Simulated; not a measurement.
Computed with DFT PBE, scalar-relativistic, plane waves, PAW. Settings: cutoff 420 eV, Γ-centred meshes spaced at most about 0.3 Å⁻¹, and about 0.25 Å⁻¹ or finer for metals (2π included), Gaussian smearing. No spin polarisation.

Formation energies are uncorrected and refer to the elements' standard structures at the same level.

All energies are static (0 K, no zero-point motion). Weakly bound directions are ill-defined at this level, which has no dispersion term (Te3As2 C2/m). These runs have no spin–orbit coupling, which can matter for Te. Kohn–Sham gaps at this level usually fall short of measured ones. The missing spin–orbit coupling can work the other way here. The reference forms of As and Te are held partly by dispersion forces, which this level lacks.

The competitors are the elements and 3 reference phases of this chemical system (from databases or known types: Te3As2, TeAs, TeAs2), relaxed at the same level; other known phases may be missing.

Task: Suggest a crystal containing Te and As that lies within 0.1 eV/atom of the hull of database phases or under it, and is metallic.

Result: Te2As, space group P4/nmm (No. 129), at 0.071 eV/atom against the elements, with no gap on its mesh. Te on its first site is surrounded by 1 As at 2.74 Å and 4 As at 3.01 Å; around Te on its second site lie 4 Te at 3.07 Å and 1 As at 3.25 Å; As has 1 Te at 2.74 Å, 4 Te at 3.01 Å and 1 Te at 3.25 Å.

Space group P4/nmm:1 (No. 129). a = 4.250 Å, b = 4.250 Å, c = 9.821 Å, α = 90.00°, β = 90.00°, γ = 90.00°
```json
{"atom": "Te", "site": "2c", "symmetry": "4mm", "x": "0.5000", "y": "0.0000", "z": "0.6426"}
{"atom": "Te", "site": "2c", "symmetry": "4mm", "x": "0.5000", "y": "0.0000", "z": "0.0322"}
{"atom": "As", "site": "2c", "symmetry": "4mm", "x": "0.5000", "y": "0.0000", "z": "0.3633"}
```

The lowest competing mixture:

```tsv
phase	space group	source	share of atoms	ΔE_f (eV/atom)
Te	-	element	0.1667	0.000
Te3As2	C2/m (No. 12)	COD	0.8333	-0.016
```

The candidate lies 84 meV/atom above it. The candidate matches no cell in the subsets of the Crystallography Open Database and the Materials Project at hand. It is metastable at best. Whether it is a true minimum wasn't tested by phonons. The answer needn't be unique; the calculation gave this one.
